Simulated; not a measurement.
# A decomposition energy, worked out: In2P

These are results of DFT PBE, scalar-relativistic, plane waves, PAW, not measurements. All cells share a 420 eV cutoff and Γ-centred k meshes spaced at most about 0.3 Å⁻¹ (about 0.25 or finer for metals, 2π included). No spin polarisation.

Formation energies are uncorrected and refer to the elements' standard structures at the same level. The references include black phosphorus.

All energies are static (0 K, no zero-point motion). In In2P Fmmm an odd number of electrons in the primitive cell allows no gap without spin; a larger cell or a magnetic state could open one. The reference form of P is held partly by dispersion forces, which this level lacks.

A trial structure of In2P (reached from: 4-, 6-connected net, elements by coordination; relaxed: space group Fmmm (No. 69), a = 6.027 Å, b = 7.167 Å, c = 8.053 Å) has a formation energy of 0.342 eV/atom. At its composition the lowest mixture among the elements and 2 reference phases computed alike (others may be missing) consists of these:

| phase | source | ΔE_f (eV/atom) |
| --- | --- | --- |
| In (solid) | element | -0.002 |
| InP (F-43m) | Materials Project | -0.245 |

The lowest database cell of In (-0.002) lies slightly below the reference, hence the non-zero entry.

Task: Write the balanced decomposition and find its energy per atom, per formula unit and per mole of formula units.

Result: Balancing In and P gives In2P → In + InP. The left side holds 3 atoms, and the products take 1/3 (In) and 2/3 (InP) of them. The mixture therefore lies at 1/3 × (-0.002) + 2/3 × (-0.245) = -0.164 eV/atom. The reaction energy is -0.164 − (0.342) = -0.506 eV/atom. Times 3 atoms that is -1.518 eV per In2P, and times 96.485 it is -146 kJ per mole of In2P. Decomposition is downhill, so the trial structure is unstable against this mixture.
